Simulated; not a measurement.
# What DFT gives for Cd₂C

```
CELL_PARAMETERS angstrom
0.00000 2.90101 2.90101
2.90101 0.00000 2.90101
2.90101 2.90101 0.00000
ATOMIC_POSITIONS crystal
Cd 0.25000 0.25000 0.25000
Cd 0.75000 0.75000 0.75000
C 0.00000 0.00000 0.00000
```

The numbers come from plane-wave PAW DFT: r2SCAN, no spin polarisation, 500 eV, 10×10×10 Γ-centred k points, fermi-dirac occupations (width 0.1 eV). Nothing was relaxed.

Task: Describe some of the short contacts.

Result: Cd–C at 2.51 Å: least valence density 0.32 e/Å³ and ELF 0.19 there. Cd–Cd at 2.90 Å: least valence density 0.19 e/Å³ and ELF 0.14 there. These are pseudo-fields; inside the PAW spheres they differ from the all-electron ones.

Task: Is the cell too large or too small?

Result: The pressure is 1.3 GPa (compression positive), so with the atoms held at these fractions the cell would first expand.

Task: Is it stable against the elements?

Result: 1.06 eV an atom against the elements' usual phases (free molecules for gases, crystals otherwise, with no correction for O₂ or N₂), so at this geometry it isn't bound against them. Relaxing would lower it.

Task: Metal or insulator?

Result: It is a metal, with about 0.19 states/eV a cell as the mean within 0.25 eV of the Fermi level, mostly C p (74 %).

Origin: a known structure type with other elements, at an estimated volume, so it need not be a known compound.

The run behind this (3 atoms in its input) took 24 s (wall time) on one thread (processor not recorded). The program was a development build.
